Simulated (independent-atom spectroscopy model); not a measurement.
Model calculation of the refractive index n = 1 − δ + i β from Henke atomic scattering factors, independent atoms; the tables cover 30 eV to 30 keV.

The intended calculation: Lu₁₂In₂Fe₃, density 9.926 g/cm³, photon energy 1253.6 eV.

Question: The run returned δ = 6.802e-05 and β = 2.020e-05. What was wrong with the input?

Answer: The density was typed ten times too small, and δ and β scale with it. The sound input gives δ = 6.802e-04 and β = 2.020e-04. The typed input was:

```yaml
formula: Lu12In2Fe3
density: 0.9926   # g/cm3
photon_energy: 1253.6   # eV
```
